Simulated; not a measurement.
WO$_{3}$:
```xyz
4
Lattice="3.7996 0.0000 0.0000 0.0000 3.7996 0.0000 0.0000 0.0000 3.7996" Properties=species:S:1:pos:R:3 pbc="T T T"
W      0.0000     0.0000     0.0000
O      0.0000     0.0000     1.8998
O      1.8998     0.0000     0.0000
O      0.0000     1.8998     0.0000
```

x, y and z are the axes in which the lattice vectors are written.

Task: Give the high-frequency dielectric tensor and the Born effective charge tensors of the independent atoms from DFPT, DFT-PBEsol with PAW potentials.

Result: 
ε∞:
```
9.20  0.00  0.00
0.00  9.20  0.00
0.00  0.00  9.20
```
Z* of atom 1 (W), rows: field, columns: displacement, in e:
```
13.22   0.00   0.00
 0.00  13.22   0.00
 0.00   0.00  13.22
```
Z* of atom 2 (O), rows: field, columns: displacement, in e:
```
-1.75   0.00   0.00
 0.00  -1.75   0.00
 0.00   0.00  -9.72
```

Born charges measure polarisation by displacement and can exceed static charges by far.

Space group Pm-3m (ReO3 type). The workflow started from a Materials Project entry (that database holds measured and hypothetical structures alike); the Crystallography Open Database copy checked does not list it. COD files the formula under space group No. 2, 14, 62, 129, 130, 191, so this cell is another polymorph or a model. Whether it is the stable phase at ambient conditions was not checked. The PBEsol relaxation kept the symmetry of its start. At this level the phase is dynamically unstable (imaginary phonons). No spin polarisation was allowed. No Hubbard U is applied. Spin–orbit coupling is left out wherever it is not named.

Potentials: the earlier of the program's two PAW sets. The files were generated under PBE; for other functionals the program regenerates the frozen cores, and for LDA and PBEsol the local potential too.
